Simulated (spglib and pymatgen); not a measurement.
**TbTe in Fm-3m**

```cif
data_Tb4Te4
_chemical_formula_sum 'Tb4 Te4'
_space_group_name_H-M_alt 'Fm-3m'
_space_group_IT_number 225
_space_group_name_Hall '-F 4 2 3'
_cell_length_a 6.16581
_cell_length_b 6.16581
_cell_length_c 6.16581
_cell_angle_alpha 90.000
_cell_angle_beta 90.000
_cell_angle_gamma 90.000
loop_
_atom_site_label
_atom_site_type_symbol
_atom_site_symmetry_multiplicity
_atom_site_Wyckoff_symbol
_atom_site_fract_x
_atom_site_fract_y
_atom_site_fract_z
_atom_site_occupancy
Tb1 Tb 4 a 0.00000 0.00000 0.00000 1
Te1 Te 4 b 0.50000 0.50000 0.50000 1
```

Question: Decompose the zone-centre vibrations into irreducible representations and say which are IR or Raman active.

Answer: Point group m-3m, 2 atoms in the primitive cell, 6 modes. Γ = 2T1u. Acoustic: T1u. IR active: T1u. Raman active: none. Silent: none. (Labels as in phonopy's character tables, standard setting.)

Question: State what symmetry allows for the dielectric, piezoelectric and elastic tensors.

Answer: 
- Point group: m-3m
- Centre of inversion: yes
- Chiral (Sohncke) group: no
- Spontaneous polarisation: forbidden
- Dielectric tensor: 1 independent; non-zero ε11, ε22, ε33
- Piezoelectric tensor: all zero
- Elastic tensor: 3 independent; non-zero C11, C12, C13, C22, C23, C33, C44, C55, C66

(Cartesian frame: a along x, b in the xy plane; Voigt indices.)

The structure is the DFT-relaxed one (GGA, GGA+U or r2SCAN) of Materials Project entry mp-1176. (spglib and pymatgen; tolerance 0.01 Å.)
